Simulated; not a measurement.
# Data sheet: MgO (DFT)

MgO:
```yaml
crystal:
  lattice:
    - [3.49433, 0.00000, 0.00000]
    - [-1.74716, 3.02618, 0.00000]
    - [0.00000, 0.00000, 4.19509]
  atoms:
    - { symbol: Mg, position: [0.66667, 0.33333, 0.75000] }
    - { symbol: Mg, position: [0.33333, 0.66667, 0.25000] }
    - { symbol: O, position: [0.66667, 0.33333, 0.25000] }
    - { symbol: O, position: [0.33333, 0.66667, 0.75000] }
```

Space group P6_3/mmc (No. 194); conventional cell a = b = 3.4943 Å, c = 4.1951 Å, α = β = 90.00°, γ = 120.00°.

Method: plane-wave PAW PBEsol. Structure relaxed to zero pressure with the same functional. Other levels are named where they apply.

Cell and energy:

- Volume per atom: 11.09 Å³
- Density: 3.02 g/cm³
- Formation energy from the elements (no fitted shifts): -2.67 eV/atom

Electronic structure:

Band gap: 3.28 eV (direct)
Valence-band maximum: at Γ
Conduction-band minimum: at Γ
Electron effective mass: 0.33, 0.33, 0.37 mₑ (principal values)
Hole effective mass: 0.39, 2.0, 2.0 mₑ (principal values)
HSE06 gap on the PBEsol cell: 5.00 eV

Mechanics:

- Bulk modulus (Birch–Murnaghan fit) = 130 GPa
- Pressure derivative B′ = 4.1
- Elastic constants (relaxed ions, GPa) = C11 = 182, C12 = 125, C13 = 75.3, C33 = 258, C44 = 113
- Mechanical stability = stable (all eigenvalues of C positive)
- Hill bulk and shear moduli = 130 and 62.3 GPa
- Young's modulus = 161 GPa
- Poisson's ratio = 0.29
- Debye temperature from the elastic constants = 677 K

Dielectric response:

- Electronic dielectric constant ε∞ (DFPT) = 3.05 (xx = yy), 3.07 (zz)
- Static dielectric constant ε0 (ions relaxed, cell fixed) = 6.05 (xx = yy), 9.79 (zz)
- Born charges (a third of the trace) = Mg +1.85, O -1.85 e

Phonons:

* **Highest zone-centre frequency (without LO–TO term)**: 532 cm⁻¹
* **Zone-centre stability**: no imaginary mode at Γ
* **Dynamical stability on the path**: stable (no imaginary branch)
* **Zero-point energy**: 73.3 meV/atom
* **Vibrational entropy at 300 K**: 14.4 J/(K·mol of atoms)

The first step of the workflow began from a Materials Project structure, measured or hypothetical; the Crystallography Open Database copy checked does not list it. It is not the phase usual at ambient conditions (space group No. 225). The PBEsol relaxation kept the symmetry of its start. The references are the lowest solids computed at this level, not always the standard phases (solids in place of the gases).

Potentials: the earlier of the program's two PAW sets. The files were generated under PBE; for other functionals the program regenerates the frozen cores, and for LDA and PBEsol the local potential too.
